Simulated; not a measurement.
Input:

Input:
```yaml
crystal:
  lattice:
    - [3.2078855965, 0.0, 0.0]
    - [-1.6039427982, 2.778110419, 0.0]
    - [0.0, 0.0, 3.0159366007]
  atoms:
    - { symbol: Sn, position: [0.0, 0.0, 0.0] }
kpoints:
  mp_grid: { grid: [15, 15, 14] }
  band_path:
    path:
      - [[0.0, 0.0, 0.0], [0.5, 0.0, 0.0], [0.3333333333, 0.3333333333, 0.0], [0.0, 0.0, 0.0], [0.0, 0.0, 0.5], [0.5, 0.0, 0.5], [0.3333333333, 0.3333333333, 0.5], [0.0, 0.0, 0.5]]  # Γ-M-K-Γ-A-L-H-A
      - [[0.5, 0.0, 0.5], [0.5, 0.0, 0.0]]  # L-M
      - [[0.3333333333, 0.3333333333, 0.5], [0.3333333333, 0.3333333333, 0.0]]  # H-K
    npoints: 12
basis: { xc_grid: 2 }
hamiltonian:
  xc: pbesol
  pseudopotentials: { paw: { folder: ./paw }, kind: paw }
scf:
  n_extra_bands: 8
  convergence: { dr2_threshold: 0.0000000001 }
  occupations: { method: gaussian, width: 0.1 }
checkpoint: { write: metal.run }
output:
  forces: true
  stress: true
  eigenvalues: true
  cutoff_correction: 700 eV
  dos:
    e_range: [-15.0, 12.0]
    de: 0.05
    nscf_kmesh: { grid: [22, 22, 21] }
    projected: { site_lists: { cell: [Sn] } }
```

Output (shortened):

```
Pseudopotential: Sn, paw, valence charge 14
Functional definition: PBEsol
Crystal: 1 atoms, lattice volume = 26.878 Å³
Basis set: ecut = 420 eV, 527 PW (Γ), exchange–correlation on 48×48×48 points (8 copies of the dense FFT grid, shifted against one another)
Bands: 15, of which v1, the nominal top of the filled ones, is band 7 counted from 1 (6 counted from 0)
Symmetry: 24 space group operations
Space group: P6/mmm (ITA 191), of the structure as read, at distance tolerance 3.0e-5 Å
k-points: 216 of 3150
SCF iter   1: F=—  HF=-5949.868582 eV  |F-HF|=—  |Δ(HF+E_count)|=         —  Δρ=1.38e-2  dr2=5.19e-2  ethr=3.10e-3  ⟨swp⟩=5.8  Hψ=19906  notcnv=0  defer=175
preconditioner: auto → none
SCF iter   2: F=—  HF=-5949.856904 eV  |F-HF|=—  |Δ(HF+E_count)|=   1.17e-2  Δρ=8.72e-3  dr2=1.90e-2  ethr=3.71e-4  ⟨swp⟩=2.0  Hψ=6045  notcnv=0  defer=591
SCF iter   3: F=—  HF=-5949.853541 eV  |F-HF|=—  |Δ(HF+E_count)|=   3.36e-3  Δρ=8.97e-4  dr2=2.06e-4  ethr=1.36e-4  ⟨swp⟩=3.0  Hψ=4497  notcnv=0  defer=591
SCF iter   4: F=—  HF=-5949.853494 eV  |F-HF|=—  |Δ(HF+E_count)|=   4.66e-5  Δρ=4.68e-5  dr2=2.08e-7  ethr=1.47e-6  ⟨swp⟩=2.0  Hψ=3958  notcnv=0  defer=591
SCF iter   5: F=—  HF=-5949.853495 eV  |F-HF|=—  |Δ(HF+E_count)|=   5.03e-7  Δρ=8.27e-6  dr2=1.07e-8  ethr=1.48e-9  ⟨swp⟩=2.0  Hψ=4137  notcnv=0  defer=591
SCF iter   6: F=—  HF=-5949.853495 eV  |F-HF|=—  |Δ(HF+E_count)|=   6.67e-9  Δρ=1.24e-6  dr2=1.97e-10  ethr=7.65e-11  ⟨swp⟩=2.0  Hψ=3111  notcnv=0  defer=591
SCF iter   7: F=-5949.853495 eV  HF=-5949.853495 eV  |F-HF|=1.82e-12  |Δ(HF+E_count)|=  2.63e-10  Δρ=7.87e-8  dr2=5.99e-13  ethr=1.00e-12  ⟨swp⟩=9.7  Hψ=16473  notcnv=0
SCF 1 converged in 7 iterations: F = -5949.853495 eV  dr2 = 5.99e-13
NSCF: frozen V_eff on 111 k-points
NSCF: frozen V_eff on 572 k-points
SCF converged after 7 iterations
Free energy (F): -5949.853495 eV
Harris-Foulkes:  -5949.853495 eV  (|F-HF|=1.82e-12)
Internal energy: -5949.850407 eV  (E = F + TS)
E sigma→0 (E₀):  -5949.851951 eV
Entropy (-TS):   -0.003087 eV (-3.087 meV/atom)
Estimated correction to a cutoff of 700 eV: -0.000418 eV
Fermi energy:    10.835760 eV
--- Per-component energies (eV) ---
  E_band       = -80.533354
  E_kinetic    = 168.016925
  E_local      = -1002.144421  (includes V_loc(G=0)·N_el)
  E_nonlocal   = 146.908806
  E_hartree    = 505.209797
  E_xc         = -124.951301
  E_vxc        = -80.697108  (∫ρ·V_xc dr)
  E_paw        = -4295.562115  (= ΣΔE_a)
  E_vpaw       = -323.037466  (= ΣTr[D̂ρ^β])
  E_aug_tail   = 0.000297  (compensation charges beyond the density's cutoff)
  E_ewald      = -1347.613235
  E_core_change = 0.284840  (= ΣΔE_core)
  E_smearing   = -0.003087  (= −TS)
  E_closure    = 0.000000  (closes the sum)
  Σ components = -5949.853495   (vs F -5949.853495, Δ=0.00e0)
  [band-id]    e_kinetic+e_local+e_nonlocal+2·e_hartree+e_vxc+e_vpaw+e_augmentation_tail = -80.533374   (vs E_band -80.533354, Δ=-1.98e-5)
--- Forces (eV/Å), atoms counted from 1 ---
  atom   1  Sn     0.00000000     0.00000000     0.00000000
  max |Σ_I F_I| component: 0.0 eV/Å
--- Stress (GPa, compression-positive) ---
       -0.101584       0.000000       0.000000
        0.000000      -0.101584       0.000000
        0.000000       0.000000      -0.057268
  P = ⅓ Tr σ = -0.0868 GPa (-0.868 kbar)
--- Band table (eV; the first three rows and the last of 216) ---
  k-point 0: bands = ["-10.8079", "-10.6222", "-10.6222", "-10.3977", "-10.3977", "-0.4237", "16.2184", "17.9636", "17.9636", "19.6885", "21.7692", "22.8065", "22.8065", "23.1751", "33.8278"]
  k-point 1: bands = ["-10.7905", "-10.6214", "-10.6214", "-10.4036", "-10.4036", "-0.3386", "15.0699", "18.0631", "18.0631", "20.8458", "21.8407", "22.8690", "22.8690", "23.3214", "33.2586"]
  k-point 2: bands = ["-10.7417", "-10.6191", "-10.6191", "-10.4200", "-10.4200", "-0.0831", "13.1304", "18.3557", "18.3557", "22.0524", "22.3293", "23.0570", "23.0570", "24.2361", "32.0197"]
  k-point 215: bands = ["-10.6081", "-10.6081", "-10.5077", "-10.5077", "-10.2828", "8.3822", "9.8700", "10.5478", "10.5478", "15.2247", "15.2247", "30.4236", "30.7628", "30.7628", "31.4882"]
```

Cost: very roughly 28 core-seconds on shared cores.

The start of the workflow was typed in or built on a structure type; neither database checked (COD, Materials Project) lists it. It is not the phase usual at ambient conditions (space group No. 141). The PBEsol relaxation kept the symmetry of its start; its stability against distortions is not shown here. Scalar-relativistic: spin–orbit coupling is off unless named, which matters more the heavier the elements.

Potentials: the earlier of the program's two PAW sets. The files were generated under PBE; for other functionals the program regenerates the frozen cores, and for LDA and PBEsol the local potential too.

The program is a plane-wave DFT code.
